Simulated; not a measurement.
Task: BaFe$_{2}$P$_{2}$ in space group I4/mmm (No. 139; Ba on 2a, Fe on 4d, P on 4e) is relaxed with PBE in a plane-wave PAW code. What lattice parameters of the conventional cell result?

Result: a = 3.817 Å, c = 12.306 Å.

Task: Give the free coordinates with the occupied sites.

Result: In one choice of origin and axes:

```tsv
atom	site	symmetry	x	y	z
Ba	2a	4/mmm	0.0000	0.0000	0.0000
Fe	4d	-4m2	0.0000	0.5000	0.2500
P	4e	4mm	0.0000	0.0000	0.3392
```

Task: Is it a metal or does it have a gap at this level?

Result: No gap at this level.

The workflow started from a Materials Project entry (that database holds measured and hypothetical structures alike); the Crystallography Open Database files this formula in space group No. 139, but the cells were not matched. Its standing as an ambient phase is unchecked. The PBE relaxation kept the symmetry of its start; whether a distortion lowers the energy is not shown. The run is not spin-polarised. Spin–orbit coupling is left out wherever it is not named.

Potentials: the later of the program's two PAW sets.
